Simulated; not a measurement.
Data:

HCl:
```xyz
4
Lattice="3.5891 -2.7080 0.0000 3.5891 2.7080 0.0000 0.0000 0.0000 5.2183" Properties=species:S:1:pos:R:3 pbc="T T T"
H      3.5891     2.4158     4.2866
H      3.5891    -2.4158     1.6774
Cl     3.5891     1.5290     0.0446
Cl     3.5891    -1.5290     2.6537
```

This is the PBE-relaxed structure. Tensor components refer to the Cartesian frame of this cell.

**Question.** All from PBE (plane waves, PAW), unless another level is named. Give the band gap.

**Answer.** 5.97 eV (indirect).

**Question.** And the electron effective mass?

**Answer.** 0.48, 0.51, 0.72 mₑ (principal values).

**Question.** And the hole effective mass?

**Answer.** 3.1, 5.5, 29 mₑ (principal values).

**Question.** Next, the valence-band maximum?

**Answer.** on the Δ0–Γ line, 47 % of the way from Δ0 (k = 0.208, -0.208, 0.000).

**Question.** Give the conduction-band minimum.

**Answer.** at Γ.

Space group Cmc2_1. The workflow started from an entry of the Crystallography Open Database (COD), which files this formula under 3 space groups. Symmetry was held in the PBE relaxation; whether a distortion lowers the energy is not shown. The substance is a gas or liquid at ambient conditions. The volume moved by 28 % from the start of the relaxation. A crystal of weakly bound molecules computed without a dispersion correction: the cell and the soft elastic constants depend strongly on that.

Potentials: the later of the program's two PAW sets.
